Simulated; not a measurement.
# PaRh3: levels along high-symmetry lines

```
Pa Rh
1.0
     4.03072    0.00000    0.00000
     0.00000    4.03072    0.00000
     0.00000    0.00000    4.03072
Pa Rh
1 3
Direct
  0.00000 0.00000 0.00000
  0.50000 0.00000 0.50000
  0.00000 0.50000 0.50000
  0.50000 0.50000 0.00000
```

Atom numbers follow the list: Pa1, Rh2, Rh3, Rh4.

Structure from Materials Project entry mp-30825 (possibly hypothetical), not relaxed further.

Where the f shell is localised, expect the real compound to differ from this run without U.

Spin–orbit coupling is left out, though it moves levels of the heavy atoms by tenths of an eV or more.

These are results of an electronic-structure code, DFT, LDA, all-electron LAPW, scalar-relativistic, not measurements.

Numerical set-up: a Γ-centred 10×10×10 k mesh, Fermi–Dirac smearing of 0.08 eV, basis error target 1 meV/atom, no spin polarisation.

Points in fractions of the reciprocal vectors of this cell: Γ (0, 0, 0), X (0, 0.5, 0), M (0.5, 0.5, 0), R (0.5, 0.5, 0.5). The path joins them by straight lines in the order Γ–X–M–Γ–R–X–R–M; legs that retrace an earlier one aren't tabulated. Energies are in eV from the Fermi level.

Problem. Metal or insulator at this level of theory?

Solution. No gap opens: metallic or semimetallic.

Problem. Tabulate bands 53 to 59, counted from the lowest band of the run, along the path.

Solution. 
```json
{"k (1/Å)": "0.00", "point": "Γ", "band 53": "0.13", "band 54": "0.64", "band 55": "0.64", "band 56": "0.64", "band 57": "0.98", "band 58": "0.98", "band 59": "0.98"}
{"k (1/Å)": "0.19", "point": "", "band 53": "-0.07", "band 54": "0.05", "band 55": "0.05", "band 56": "0.64", "band 57": "0.87", "band 58": "1.02", "band 59": "1.02"}
{"k (1/Å)": "0.39", "point": "", "band 53": "-0.85", "band 54": "-0.85", "band 55": "-0.36", "band 56": "0.40", "band 57": "0.64", "band 58": "1.17", "band 59": "1.17"}
{"k (1/Å)": "0.58", "point": "", "band 53": "-1.70", "band 54": "-1.33", "band 55": "-0.48", "band 56": "-0.43", "band 57": "0.64", "band 58": "1.48", "band 59": "1.48"}
{"k (1/Å)": "0.78", "point": "X", "band 53": "-1.76", "band 54": "-1.28", "band 55": "-0.93", "band 56": "-0.52", "band 57": "0.64", "band 58": "1.68", "band 59": "1.68"}
{"k (1/Å)": "0.97", "point": "", "band 53": "-1.80", "band 54": "-1.28", "band 55": "-1.08", "band 56": "-0.65", "band 57": "0.30", "band 58": "1.69", "band 59": "1.70"}
{"k (1/Å)": "1.17", "point": "", "band 53": "-1.91", "band 54": "-1.68", "band 55": "-0.91", "band 56": "-0.91", "band 57": "-0.31", "band 58": "1.64", "band 59": "1.70"}
{"k (1/Å)": "1.36", "point": "", "band 53": "-1.88", "band 54": "-1.76", "band 55": "-1.31", "band 56": "-1.10", "band 57": "-0.81", "band 58": "1.48", "band 59": "1.50"}
{"k (1/Å)": "1.56", "point": "M", "band 53": "-1.93", "band 54": "-1.62", "band 55": "-1.62", "band 56": "-1.52", "band 57": "-1.01", "band 58": "1.43", "band 59": "1.43"}
{"k (1/Å)": "1.83", "point": "", "band 53": "-1.77", "band 54": "-1.71", "band 55": "-1.23", "band 56": "-0.79", "band 57": "-0.66", "band 58": "1.51", "band 59": "1.57"}
{"k (1/Å)": "2.11", "point": "", "band 53": "-1.34", "band 54": "-1.28", "band 55": "-0.69", "band 56": "-0.06", "band 57": "0.07", "band 58": "1.47", "band 59": "1.52"}
{"k (1/Å)": "2.39", "point": "", "band 53": "-0.48", "band 54": "-0.20", "band 55": "-0.12", "band 56": "0.42", "band 57": "0.80", "band 58": "1.15", "band 59": "1.16"}
{"k (1/Å)": "2.66", "point": "Γ", "band 53": "0.13", "band 54": "0.64", "band 55": "0.64", "band 56": "0.64", "band 57": "0.98", "band 58": "0.98", "band 59": "0.98"}
{"k (1/Å)": "3.00", "point": "", "band 53": "-0.56", "band 54": "-0.56", "band 55": "-0.52", "band 56": "0.47", "band 57": "0.73", "band 58": "1.22", "band 59": "1.22"}
{"k (1/Å)": "3.34", "point": "", "band 53": "-1.54", "band 54": "-1.36", "band 55": "-1.36", "band 56": "-0.27", "band 57": "0.34", "band 58": "1.39", "band 59": "1.74"}
{"k (1/Å)": "3.67", "point": "", "band 53": "-1.44", "band 54": "-0.68", "band 55": "-0.68", "band 56": "0.26", "band 57": "0.89", "band 58": "1.35", "band 59": "1.35"}
{"k (1/Å)": "4.01", "point": "R", "band 53": "-0.59", "band 54": "0.25", "band 55": "0.25", "band 56": "0.25", "band 57": "0.89", "band 58": "0.89", "band 59": "0.89"}
{"k (1/Å)": "4.29", "point": "", "band 53": "-1.25", "band 54": "-0.45", "band 55": "-0.32", "band 56": "0.19", "band 57": "0.91", "band 58": "1.20", "band 59": "1.27"}
{"k (1/Å)": "4.56", "point": "", "band 53": "-1.72", "band 54": "-1.59", "band 55": "-1.41", "band 56": "-0.20", "band 57": "0.08", "band 58": "1.59", "band 59": "1.62"}
{"k (1/Å)": "4.84", "point": "", "band 53": "-1.82", "band 54": "-1.48", "band 55": "-0.97", "band 56": "-0.93", "band 57": "0.20", "band 58": "1.70", "band 59": "1.71"}
{"k (1/Å)": "5.11", "point": "X", "band 53": "-1.76", "band 54": "-1.28", "band 55": "-0.93", "band 56": "-0.52", "band 57": "0.64", "band 58": "1.68", "band 59": "1.68"}
{"k (1/Å)": "6.22", "point": "R", "band 53": "-0.59", "band 54": "0.25", "band 55": "0.25", "band 56": "0.25", "band 57": "0.89", "band 58": "0.89", "band 59": "0.89"}
{"k (1/Å)": "6.41", "point": "", "band 53": "-0.95", "band 54": "-0.06", "band 55": "-0.06", "band 56": "0.11", "band 57": "0.96", "band 58": "1.08", "band 59": "1.08"}
{"k (1/Å)": "6.61", "point": "", "band 53": "-1.78", "band 54": "-0.70", "band 55": "-0.70", "band 56": "-0.25", "band 57": "0.73", "band 58": "1.30", "band 59": "1.30"}
{"k (1/Å)": "6.80", "point": "", "band 53": "-1.89", "band 54": "-1.44", "band 55": "-1.44", "band 56": "-0.72", "band 57": "-0.58", "band 58": "1.40", "band 59": "1.40"}
{"k (1/Å)": "6.99", "point": "M", "band 53": "-1.93", "band 54": "-1.62", "band 55": "-1.62", "band 56": "-1.52", "band 57": "-1.01", "band 58": "1.43", "band 59": "1.43"}
```

Time and hardware: a run of the calculation behind this (4 atoms in its input) took 1.8 min of wall time on one thread (processor not recorded). The program was a development build.
